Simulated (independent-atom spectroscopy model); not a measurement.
## Angle-resolved photoemission from 2.2 nm NiO on Si

Calculated: angle-resolved photoelectron peak ratio of a uniform film on a substrate, with effective attenuation lengths from TPP-2M inelastic mean free paths (nominal band gaps) corrected for elastic scattering by the single-scattering albedo, Dirac-Hartree-Slater cross sections, magic-angle geometry in the dipole approximation. Angles are from the surface normal. Film NiO (6.09 g/cm³) on Si (2.33 g/cm³), photon energy 1486.7 eV, peaks Ni 2p3/2 (film) and Si 2s (substrate).

Attenuation lengths: 1.06 nm for the film peak in the film, 2.01 nm for the substrate peak in the film and 2.75 nm in the substrate.

The ratio is R = R∞·[1 − exp(−d/(L_f cos θ))]/exp(−d/(L_s cos θ)), with L_f and L_s the first two lengths and R∞ = 5.622 the ratio of the bulk signals, which holds the third.

```
emission angle (°)  film/substrate ratio
                 0                  14.7
                10                  15.0
                20                  16.1
                30                  18.1
                40                  22.0
                45                  25.1
                50                  29.8
                55                  37.1
```
